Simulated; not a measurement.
TiS₂:
```
TiS2
1.0
    3.41483     0.00000     0.00000
   -1.70742     2.95733     0.00000
    0.00000     0.00000     5.78888
Ti S
1 2
Direct
  0.00000   0.00000   0.00000
  0.33333   0.66667   0.24214
  0.66667   0.33333   0.75786
```

Relaxed with r²SCAN+D4. Special points in fractions of this cell's reciprocal vectors: Γ (0.000, 0.000, 0.000); M (0.500, 0.000, 0.000); K (0.333, 0.333, 0.000); A (0.000, 0.000, 0.500); L (0.500, 0.000, 0.500); H (0.333, 0.333, 0.500).

Task: List the band energies nearest the valence-band maximum at these points for the unnamed program at the r²SCAN+D4 level (PAW).

Result: In eV from the valence-band maximum; about four levels below and three above (degenerate sets whole), none deeper than 8.9 eV; points with the same levels are listed once.

| k | below | above |
|---|---|---|
| Γ | -3.04 -3.04 -0.19 0.00 0.00 | 0.62 0.62 1.18 |
| M | -2.99 -2.88 -2.63 -1.69 | 0.41 1.69 2.11 |
| K | -4.27 -4.27 -2.71 -2.71 -2.50 | 1.32 1.96 1.96 |
| A | -3.01 -3.01 -2.38 -0.13 -0.13 | 0.61 0.61 1.75 |
| L | -3.02 -2.93 -1.44 -1.41 | 0.17 1.68 2.08 |
| H | -4.04 -3.05 -2.35 -2.35 | 1.34 1.71 1.71 |

Space group P-3m1 (CdI2 type). The cell was relaxed with r²SCAN+D4 under the symmetry of its start; phonons on a q-mesh show no instability. No spin polarisation was allowed.

Potentials: the later of the program's two PAW sets.
